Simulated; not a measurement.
Given:

ZrO$_{2}$ (fluorite, space group No. 225), a = b = c = 5.1159 Å, α = β = γ = 90.00°; the cell used has 3 atoms.

This is the PBE-relaxed structure.

Q: All from PBE (plane waves, PAW), unless another level is named. Give the Bader charges.

A: Zr +2.63, O -1.32 e.

Space group Fm-3m (fluorite). This is a known high-temperature phase of the composition, computed here at zero pressure and temperature. Symmetry was held in the PBE relaxation; whether a distortion lowers the energy is not shown. No spin polarisation was allowed.

Potentials: the later of the program's two PAW sets.
